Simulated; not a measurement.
Theory: DFT PBE, scalar-relativistic, plane waves, PAW. Cutoff 420 eV, Γ-centred meshes of about 0.25 Å⁻¹ or finer for metals and 0.3 Å⁻¹ for insulators (2π included), Gaussian smearing. No spin polarisation.

A search for GeN relaxed 37 candidates briefly (structure types from databases with the species swapped, cells proposed by chemical analogy and random cells on Wyckoff sites, of up to 8 atoms) and refined the best few, then tested the leader with random kicks and phonons.

The zero of energy is the elements' standard structures at the same level (N₂ as a molecule); no fitted shifts are applied.

Problem. Which structure came out lowest?

Solution. Space group Pnnm (No. 58), orthorhombic, a = 5.054 Å, b = 7.795 Å, c = 3.098 Å. Ge has 3 N at 1.86–1.88 Å and 1 Ge at 2.50 Å; N is surrounded by 3 Ge at 1.86–1.88 Å. It came from a cell proposed by chemical analogy (Pnnm). The next of the refined candidates lies 93 meV/atom higher. Its energy over the elements is +0.076 eV/atom, and it has a gap of 0.54 eV on the mesh. Its phonons show no imaginary mode on the q points computed. With its atoms moved at random it came back.

```yaml
crystal:
  lattice:
    - [5.05388, 0.00000, 0.00000]
    - [0.00000, 7.79540, 0.00000]
    - [0.00000, 0.00000, 3.09764]
  atoms:
    - { symbol: Ge, position: [0.95013, 0.84300, 0.00000] }
    - { symbol: Ge, position: [0.45013, 0.65700, 0.50000] }
    - { symbol: Ge, position: [0.54987, 0.34300, 0.50000] }
    - { symbol: Ge, position: [0.04987, 0.15700, 0.00000] }
    - { symbol: N, position: [0.26540, 0.71393, 0.00000] }
    - { symbol: N, position: [0.76540, 0.78607, 0.50000] }
    - { symbol: N, position: [0.23460, 0.21393, 0.50000] }
    - { symbol: N, position: [0.73460, 0.28607, 0.00000] }
```

It is the lowest found for this formula, but the separate elements lie lower; larger cells weren't tried. Kohn–Sham gaps at this level usually fall short of measured ones. The runs of the search kept here took about 220 CPU minutes on Intel(R) Xeon(R) Platinum 8259CL CPU @ 2.50GHz (Skylake/Cascade Lake), a shared host. Some candidate types were left out of the draw beforehand, so a known form may be missing.
